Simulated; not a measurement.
ThTe in the CsCl-type structure

Computed with an electronic-structure code (plane waves, PAW, 420 eV cutoff): LDA, scalar-relativistic, no spin polarisation, Γ-centred 8×8×8 mesh, 0.05 eV Gaussian smearing; PAW files: the program's generated set soft_2.

```cif
data_structure
_symmetry_space_group_name_H-M 'Pm-3m'
_symmetry_Int_Tables_number 221
_cell_length_a 3.7831
_cell_length_b 3.7831
_cell_length_c 3.7831
_cell_angle_alpha 90.000
_cell_angle_beta 90.000
_cell_angle_gamma 90.000
_cell_volume 54.14
loop_
_atom_site_label
_atom_site_type_symbol
_atom_site_symmetry_multiplicity
_atom_site_Wyckoff_symbol
_atom_site_fract_x
_atom_site_fract_y
_atom_site_fract_z
_atom_site_occupancy
Th1 Th 1 a 0.00000 0.00000 0.00000 1
Te1 Te 1 b 0.50000 0.50000 0.50000 1
```

The start was a prototype's sites filled with these elements; the Crystallography Open Database holds the compound in this structure.

The run used a cell of 2 atoms; the mesh refers to it.

```
Volume                                                : 27.07 Å³/atom
f electrons (orthogonalised atomic orbitals)          : Th 0.54
Formation energy from the elements (0 K, uncorrected) : -1.15 eV/atom
```

Q: What does LDA give for the band gap?

A: zero (metallic).

A formal count (Th⁴⁺, Te²⁻) leaves 2 electrons a formula unit beyond the anions' closed shells. They go into the bands above the anion p states, which fits the metal found.

**The experiment.** The Crystallography Open Database holds a cell as deposited of cubic ThTe (space group Pm-3m), temperature not stated (1976): a = 3.824 Å, 27.96 Å³/atom.

**Comparison.** The computed cell (3.783 Å, 27.07 Å³/atom) differs from the database's by −3.2 % in volume, about −1.1 % in length. LDA overbinds and usually gives cells that are too small. Spin–orbit coupling, left out, also moves the volume of such heavy elements' compounds.

No spin–orbit coupling, a notable omission for heavy elements.

Cost: the LDA single point behind this (2 atoms in its input) took 3.2 s (wall time) on 4 threads (processor not recorded). Launch command: `dft run input.yaml --threads 4 --pin off --max-ram 4096MiB --backend cpu --events-out ev --progress --plain --runs-dir out`. The program was a development build.
